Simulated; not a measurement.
**Two inputs for K3Ir2O6**

Cell: a refined structure from the COD, taken as it stands.

```
K Ir O
1.0
     5.41010    3.12352    3.51387
    -5.41010    3.12352    3.51387
     0.00000   -6.24705    3.51387
K Ir O
6 4 12
Direct
  0.21223 0.44843 0.86689
  0.86689 0.21223 0.44843
  0.44843 0.86689 0.21223
  0.78777 0.55157 0.13311
  0.13311 0.78777 0.55157
  0.55157 0.13311 0.78777
  0.00000 0.00000 0.00000
  0.50000 0.50000 0.50000
  0.25099 0.25099 0.25099
  0.74901 0.74901 0.74901
  0.27340 0.10460 0.99640
  0.99640 0.27340 0.10460
  0.10460 0.99640 0.27340
  0.72660 0.89540 0.00360
  0.00360 0.72660 0.89540
  0.89540 0.00360 0.72660
  0.40300 0.50040 0.22460
  0.22460 0.40300 0.50040
  0.50040 0.22460 0.40300
  0.59700 0.49960 0.77540
  0.77540 0.59700 0.49960
  0.49960 0.77540 0.59700
```

Sites (sets of like atoms) are named by element and the number of their first atom in this list.

Reference run. Computed with an electronic-structure code: DFT, PBE, plane waves and PAW, scalar-relativistic, 420 eV cutoff, Γ-centred 5×5×5 k-points, Fermi–Dirac smearing 0.05 eV.

(1) The input is changed as follows: `magnetization`: not typed → {spin_polarized: true}. What happens to V_zz (10²¹ V/m²) and η?

## Answers

(1) 

```json
{"site": "K", "atom": "1", "V_zz reference": "2.54", "η reference": "0.83", "V_zz changed": "2.55", "η changed": "0.83"}
{"site": "Ir7", "atom": "7", "V_zz reference": "7.60", "η reference": "0.00", "V_zz changed": "5.66", "η changed": "0.00"}
{"site": "Ir8", "atom": "8", "V_zz reference": "12.37", "η reference": "0.00", "V_zz changed": "10.29", "η changed": "0.00"}
{"site": "Ir9", "atom": "9", "V_zz reference": "10.63", "η reference": "0.00", "V_zz changed": "10.08", "η changed": "0.00"}
{"site": "O11", "atom": "11", "V_zz reference": "-7.40", "η reference": "0.31", "V_zz changed": "-7.39", "η changed": "0.30"}
{"site": "O17", "atom": "17", "V_zz reference": "-7.75", "η reference": "0.25", "V_zz changed": "-7.69", "η changed": "0.25"}
```

The largest change of V_zz is on Ir8, from 12.37 to 10.29. In per cent, |V_zz| changes by 0 on K, -25 to -5 on Ir, -1 to 0 on O (all sites that start above 2). The absolute magnetisation of the cell goes from 0.0 to 1.9 μB. SCF iterations: 10 and 33. New warnings: no starting moments.

On the reference run: The largest force is 0.3 eV/Å, so the atoms aren't at the calculated equilibrium and relaxing them would move these values. The run finds no gap above 0.1 eV (a metal, or nearly one), so the gradients can move by 10 % or more with the k-mesh. Spin–orbit coupling is left out, which by the program's warning shifts gradients at and beside heavy atoms such as Ir by some per cent, and by up to a factor of two. Semilocal functionals can leave a metal where correlation in the d or f shell opens a gap in the real compound, and that would change the values at and beside Ir.

Cost: of two timed runs behind this (inputs of 22 atoms), the shorter needed 1.7 min of wall time and the longer 8 min, on 2 threads of Arm Neoverse N1. Launch command: `dft run input.yaml --threads 2 --pin off --max-ram 5120MiB --backend cpu --events-out ev --progress --plain --runs-dir out`. The hosts were shared, and the program was a development build.
